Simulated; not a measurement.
## Pa2N in the antifluorite structure

Level of theory: DFT, PBEsol, scalar-relativistic, collinear spin; plane waves to 420 eV with PAW datasets, 10×10×10 k-mesh, Gaussian smearing of 0.05 eV; PAW files: the program's generated set soft_2.

```
Pa N
1.0
     0.00000    2.94669    2.94669
     2.94669    0.00000    2.94669
     2.94669    2.94669    0.00000
Pa N
2 1
Direct
  0.25000 0.25000 0.25000
  0.75000 0.75000 0.75000
  0.00000 0.00000 0.00000
```

This is a trial structure made by placing the elements on a prototype's sites, so it needn't be the stable form.

Magnetic state: non-magnetic, site spin moments none.

The cell is relaxed to zero pressure at this level.

Path: Γ–X–U | K–Γ–L–W–X, with Γ = (0.000, 0.000, 0.000), X = (0.500, 0.000, 0.500), U = (0.625, 0.250, 0.625), K = (0.375, 0.375, 0.750), L = (0.500, 0.500, 0.500), W = (0.500, 0.250, 0.750) in reciprocal vectors of the calculation's cell.

Task: Is it a metal or an insulator, and if it has a gap, where are the band edges on this path?

Result: A metal: bands cross the Fermi level.

Levels between -4 and 4 eV from the Fermi level at the path's named points (both spins alike):
| point | below E_F (eV) | above E_F (eV) |
| --- | --- | --- |
| Γ | -2.86 -2.86 -2.78 | 0.78 0.78 0.78 1.14 1.14 1.14 1.38 1.38 1.38 2.30 2.42 2.42 2.42 2.85 |
| X | -3.98 -3.98 -2.85 -1.36 -0.80 -0.14 | 0.28 0.28 0.36 0.63 1.29 1.29 1.75 1.75 1.81 2.74 2.98 2.98 3.14 |
| U and K | -2.40 -0.73 -0.48 -0.07 | 0.30 0.61 0.70 0.86 0.96 1.46 1.75 1.90 2.01 2.08 2.44 2.80 3.41 |
| L | -3.87 -1.66 -0.88 -0.88 | 0.34 0.34 0.36 0.36 0.67 1.29 1.54 1.56 1.59 1.79 1.79 3.21 3.99 3.99 |
| W | -1.99 -0.97 -0.25 -0.25 | 0.54 0.54 0.63 0.89 1.49 1.49 1.64 1.79 2.01 2.28 2.28 2.99 3.01 3.62 |

The calculation's cell holds 31 valence electrons, an odd number. Without magnetic order each band takes two, so one stays part-filled and the crystal must be a metal. (Only strong correlation, outside this picture, could make a Mott insulator of it.)

Spin–orbit coupling, which matters for such heavy elements, is left out. The starting moments died out; a magnetic state reached from other starts isn't excluded.

Timing: the run behind this (3 atoms in its input, 2 SCF iterations) took 9 s of wall time on 4 threads (processor not recorded). The program was a development build.
